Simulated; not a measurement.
Task: Each is relaxed and computed with plane-wave PAW r²SCAN. Which is the only metal?
(A) AlCuGeSe4, I-4 (Al on 2c, Cu on 2a, Ge on 2b, Se on 8g)
(B) ZnGeAs2, chalcopyrite
(C) EuGe3Pd, I4mm (Eu on 2a, Ge on 4b, Ge on 2a, Pd on 2a)
(D) GaGeTe, R-3m (Ga on 6c, Ge on 6c, Te on 6c)

Result: C, EuGe3Pd, I4mm (Eu on 2a, Ge on 4b, Ge on 2a, Pd on 2a). EuGe3Pd: metal; AlCuGeSe4: gap 1.34 eV (indirect); ZnGeAs2: gap 0.60 eV (direct); GaGeTe: gap 0.60 eV (direct). The 4f shell is in the valence, and the state reached may lie above the lowest one. Spin orders computed, not proven ground states: EuGe3Pd, I4mm (Eu on 2a, Ge on 4b, Ge on 2a, Pd on 2a) ferromagnetic. Standing as an ambient phase not checked: EuGe3Pd, I4mm (Eu on 2a, Ge on 4b, Ge on 2a, Pd on 2a); AlCuGeSe4, I-4 (Al on 2c, Cu on 2a, Ge on 2b, Se on 8g); ZnGeAs2, chalcopyrite; GaGeTe, R-3m (Ga on 6c, Ge on 6c, Te on 6c). Weakly bound layers, chains or molecules computed without a dispersion correction, so cells and soft constants are ill determined: GaGeTe, R-3m (Ga on 6c, Ge on 6c, Te on 6c). All cells were relaxed under the symmetry of their starts (and spin orders); stability against distortions was not tested throughout. Rows with no word on spin ran without spin polarisation. No Hubbard U is applied. Spin–orbit coupling is left out wherever it is not named.

Potentials: the later of the program's two PAW sets.
